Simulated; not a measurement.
**Vibrational response of La₂HfO₅**

These are results of DFT PBE, scalar-relativistic, plane waves, PAW, not measurements. Cutoff 420 eV, 8×8×8 k-points (Γ-centred), fixed occupations. No spin polarisation. Phonons by linear response, acoustic sum rule imposed.

Equilibrium structure at this level:
```
CELL_PARAMETERS angstrom
-1.98031 5.55274 2.84401
1.98031 -5.55274 2.84401
1.98031 5.55274 -2.84401
ATOMIC_POSITIONS crystal
La 0.31428 0.99123 0.32306
La 0.66817 0.99123 0.67694
Hf 0.04009 0.04009 0.00000
O 0.42147 0.26087 0.16060
O 0.90821 0.77654 0.13168
O 0.64486 0.77654 0.86832
O 0.10027 0.26087 0.83940
O 0.15264 0.65264 0.50000
```

The structure comes from a proposed guess, relaxed at this level; another structure or a mixture of phases may lie lower. Spin–orbit coupling is left out, which matters for heavy elements.

Task: Is this structure stable against zone-centre distortions?

Result: Yes, at Γ: no optical mode is imaginary. Strains and other wave vectors aren't tested by this run.

Task: List the optical modes at Γ without the LO field (i marks imaginary ones).

Result:
```tsv
frequency (cm⁻¹)	degeneracy	IR intensity of the level ((D/Å)²/amu)
109	1	0.00
110	1	0.77
123	1	3.46
147	1	0.00
172	1	2.12
181	1	0.71
214	1	0.00
223	1	29.13
253	1	13.61
253	1	24.36
266	1	18.30
295	1	35.92
349	1	34.91
361	1	13.50
364	1	0.07
380	1	0.00
421	1	1.32
443	1	0.63
532	1	0.86
544	1	7.06
593	1	0.74
```

Run time: the PBE phonon run behind this took 40 min on 3 threads of Intel Xeon at 2.7 GHz, with a peak memory of 5.7 GiB. The command was `dft run input.yaml --threads 3 --pin off --max-ram 7680MiB --backend cpu --events-out ev --progress --plain --runs-dir out`. The host was shared, so the time is rough. The program was a development build.
